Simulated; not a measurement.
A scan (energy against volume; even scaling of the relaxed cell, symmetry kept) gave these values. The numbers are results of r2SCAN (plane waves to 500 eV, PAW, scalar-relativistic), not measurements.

The bulk modulus B₀ (third-order Birch-Murnaghan fit) is 48.8 GPa, the pressure derivative B₀′ (fit) is 5.6 and the equilibrium volume of the fit is 14.44 Å³/atom.

Question: Of these crystals, all scanned alike, which one is it?
A) Rb₂LiMoF₆ (space group Fm-3m)
B) Ba₂TaBiO₆ (space group Fm-3m)
C) C (diamond)
D) Ta (bcc, W type)

Answer: A, Rb₂LiMoF₆ (space group Fm-3m). The others have, for the bulk modulus: Ba2TaBiO6 140 GPa, Ta 200 GPa, C 450 GPa

All were relaxed with their symmetry unable to fall. Ba2TaBiO6 is run without spin polarisation. Rb2LiMoF6 is run spin-polarised and with no Hubbard U. Relaxed Rb2LiMoF6 ends ferromagnetic. Spin-orbit coupling is left out. Ta is run without spin polarisation. This structure of Ba2TaBiO6 comes from the Materials Project and wasn't matched to a measured cell, so whether it has been observed is unchecked. This structure of Rb2LiMoF6 comes from the Materials Project and wasn't matched to a measured cell, so whether it has been observed is unchecked. Other magnetic orders were not checked, so this need not be the ground state. (This holds for the magnetic or f-shell members.)

(A scan under strain: stresses follow from slopes of the energy per volume, elastic moduli from its curvatures.)
